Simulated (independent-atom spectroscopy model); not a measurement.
Model calculation of the specular X-ray reflectivity by Parratt recursion with Névot-Croce roughness and Henke factors; no beam divergence or background; θ is the grazing angle of incidence, not 2θ. Photon energy 17479.3 eV (λ = 0.7093 Å).

Q: A film of Al lies on SiC (density 3.21 g/cm³, roughness 0.98 nm). What thickness, density and surface roughness give this curve?

(θ (°), log₁₀ R): (0.060, 0.00), (0.070, 0.00), (0.080, 0.00), (0.090, -0.01), (0.100, -0.01), (0.110, -0.03), (0.120, -0.14), (0.130, -1.59), (0.140, -1.27), (0.150, -1.26), (0.160, -1.76), (0.170, -2.13), (0.180, -1.85), (0.190, -1.89), (0.200, -2.25), (0.210, -2.61), (0.220, -2.41), (0.230, -2.34), (0.240, -2.53), (0.250, -2.91), (0.260, -2.96), (0.270, -2.78), (0.280, -2.80), (0.290, -3.05), (0.300, -3.36), (0.310, -3.28), (0.320, -3.15), (0.330, -3.22), (0.340, -3.48), (0.350, -3.71), (0.360, -3.60), (0.370, -3.50), (0.380, -3.59), (0.390, -3.85), (0.400, -4.03), (0.410, -3.92), (0.420, -3.84), (0.430, -3.93), (0.440, -4.18), (0.450, -4.34), (0.460, -4.23), (0.470, -4.16), (0.480, -4.26), (0.490, -4.49), (0.500, -4.63), (0.510, -4.54), (0.520, -4.48), (0.530, -4.57), (0.540, -4.79), (0.550, -4.93), (0.560, -4.85), (0.570, -4.80), (0.580, -4.88), (0.590, -5.08), (0.600, -5.22), (0.610, -5.16), (0.620, -5.11), (0.630, -5.19), (0.640, -5.38), (0.650, -5.51)

A: The curve was made with thickness 39.7 nm, density 2.69 g/cm³ and roughness 0.79 nm. In a fit the fringe spacing fixes the thickness, the fringe contrast the density (the film is lighter than the substrate, whose critical angle can dominate), and the decay at high angle the roughness. Three successive clear minima on this grid, from 0.5° to 0.6°, give λ/(2Δsin θ) ≈ 41 nm without a refraction correction.
